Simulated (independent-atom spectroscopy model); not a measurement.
Simulated: specular X-ray reflectivity by Parratt recursion with Névot-Croce roughness and Henke factors; no beam divergence or background; θ is the grazing angle of incidence, not 2θ. Photon energy 17479.3 eV (λ = 0.7093 Å).

Problem. A film of SiO₂ lies on GaN (density 6.15 g/cm³, roughness 0.1 nm). What thickness, density and surface roughness give this curve?

(θ (°), log₁₀ R): (0.070, 0.00), (0.090, -0.01), (0.110, -0.04), (0.130, -0.06), (0.150, -0.13), (0.170, -0.99), (0.190, -1.12), (0.210, -1.46), (0.230, -2.28), (0.250, -2.21), (0.270, -1.98), (0.290, -2.24), (0.310, -3.05), (0.330, -2.86), (0.350, -2.53), (0.370, -2.70), (0.390, -3.43), (0.410, -3.41), (0.430, -2.95), (0.450, -3.03), (0.470, -3.63), (0.490, -3.93), (0.510, -3.33), (0.530, -3.31), (0.550, -3.76), (0.570, -4.41), (0.590, -3.69), (0.610, -3.55), (0.630, -3.87), (0.650, -4.70), (0.670, -4.06), (0.690, -3.79), (0.710, -3.99), (0.730, -4.74), (0.750, -4.44), (0.770, -4.03), (0.790, -4.11), (0.810, -4.70), (0.830, -4.84), (0.850, -4.28), (0.870, -4.24), (0.890, -4.67), (0.910, -5.22), (0.930, -4.55), (0.950, -4.39), (0.970, -4.67), (0.990, -5.40), (1.010, -4.84), (1.030, -4.55), (1.050, -4.71)

Solution. The curve was made with thickness 23.7 nm, density 2.09 g/cm³ and roughness 0.21 nm. In a fit the fringe spacing fixes the thickness, the fringe contrast the density (the film is lighter than the substrate, whose critical angle can dominate), and the decay at high angle the roughness. Three successive clear minima on this grid, from 0.83° to 0.99°, give λ/(2Δsin θ) ≈ 25 nm without a refraction correction.
